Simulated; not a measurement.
A starting guess for AlPd:

```xyz
4
Lattice="1.5458 -4.7003 0.0000 1.5458 4.7003 0.0000 0.0000 0.0000 3.8796" Properties=species:S:1:pos:R:3 pbc="T T T"
Al     1.5458    -1.3067     0.9699
Pd     1.5458    -3.9294     0.9699
Al     1.5458     1.3067     2.9097
Pd     1.5458     3.9294     2.9097
```

Problem. What pressure and largest force component does PBEsol (plane waves, PAW) find here?

Solution. 17.1 GPa and 2.65 eV/Å.

Problem. Cell and atoms are relaxed under the start's symmetry. What changes?

Solution. The volume grows by 4.0 % and the energy changes by -213 meV/atom; space group Cmcm. Structure at the end of this first relaxation, on an 11×11×9 k-mesh:
```xyz
4
Lattice="1.3982 -4.9402 0.0000 1.3982 4.9402 0.0000 0.0000 0.0000 4.2425" Properties=species:S:1:pos:R:3 pbc="T T T"
Al     1.3982    -1.4847     1.0606
Pd     1.3982    -4.0479     1.0606
Al     1.3982     1.4847     3.1819
Pd     1.3982     4.0479     3.1819
```

The start of the workflow was typed in or built on a structure type; neither database checked (COD, Materials Project) lists it. Whether it is the stable phase at ambient conditions was not checked. The cell was relaxed with PBEsol under the symmetry of its start; whether a distortion lowers the energy is not shown. No spin polarisation was allowed.

Potentials: the later of the program's two PAW sets.
